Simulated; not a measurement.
NbO$_{2}$:
```cif
data_Nb32O64
_chemical_formula_sum 'Nb32 O64'
_space_group_name_H-M_alt 'I41/a :1'
_space_group_IT_number 88
_space_group_name_Hall 'I 4bw -1bw'
_cell_length_a 13.63082
_cell_length_b 13.63082
_cell_length_c 5.99324
_cell_angle_alpha 90.000
_cell_angle_beta 90.000
_cell_angle_gamma 90.000
loop_
_space_group_symop_operation_xyz
  'x, y, z'
  '-y, x+1/2, z+1/4'
  '-x+1/2, -y+1/2, z+1/2'
  'y+1/2, -x, z+3/4'
  '-x, -y+1/2, -z+1/4'
  'y, -x, -z'
  'x+1/2, y, -z+3/4'
  '-y+1/2, x+1/2, -z+1/2'
  'x+1/2, y+1/2, z+1/2'
  '-y+1/2, x, z+3/4'
  '-x, -y, z'
  'y, -x+1/2, z+1/4'
  '-x+1/2, -y, -z+3/4'
  'y+1/2, -x+1/2, -z+1/2'
  'x, y+1/2, -z+1/4'
  '-y, x, -z'
loop_
_atom_site_label
_atom_site_type_symbol
_atom_site_symmetry_multiplicity
_atom_site_Wyckoff_symbol
_atom_site_fract_x
_atom_site_fract_y
_atom_site_fract_z
_atom_site_occupancy
Nb1 Nb 16 f 0.61265 0.12747 0.09924 1
Nb2 Nb 16 f 0.13265 0.12459 0.09644 1
O1 O 16 f 0.27342 0.12460 0.12598 1
O2 O 16 f 0.23735 0.37405 0.11999 1
O3 O 16 f 0.12705 0.02798 0.38267 1
O4 O 16 f 0.01344 0.37714 0.10672 1
```
(The calculation used a cell of 48 atoms; values per cell refer to that cell.)

Relaxed at zero pressure with the unnamed program at the PBEsol level (PAW).

Problem. The volume is lowered by 6 % and shape and atoms relax at that volume. What pressure results, and how do the axes share the change?

Solution. 14.6 GPa; a -2.7 %, b -2.7 %, c -0.8 %; the energy rises by 31 meV/atom.

Problem. Give the new structure.

Solution. 
Space group I4₁/a, origin choice 1 (No. 88); a = 13.268 Å, b = 13.268 Å, c = 5.946 Å, α = 90.00°, β = 90.00°, γ = 90.00°

| atom | site | symmetry | x | y | z |
|---|---|---|---|---|---|
| Nb | 16f | 1 | 0.6080 | 0.1352 | 0.0995 |
| Nb | 16f | 1 | 0.1275 | 0.1227 | 0.0989 |
| O | 16f | 1 | 0.2724 | 0.1222 | 0.1189 |
| O | 16f | 1 | 0.2401 | 0.3712 | 0.1338 |
| O | 16f | 1 | 0.1308 | 0.0339 | 0.3924 |
| O | 16f | 1 | 0.0163 | 0.3827 | 0.0911 |

The phase is kept; no other phase was compared at this pressure.

Space group I4_1/a. The first step of the workflow began from a Materials Project structure, measured or hypothetical; the Crystallography Open Database files this formula in space group No. 88, but the cells were not matched. Its standing as an ambient phase is unchecked. Symmetry was held in the PBEsol relaxation; its stability against distortions is not shown here. The run is not spin-polarised.

Potentials: the earlier of the program's two PAW sets. The files were generated under PBE; for other functionals the program regenerates the frozen cores, and for LDA and PBEsol the local potential too.
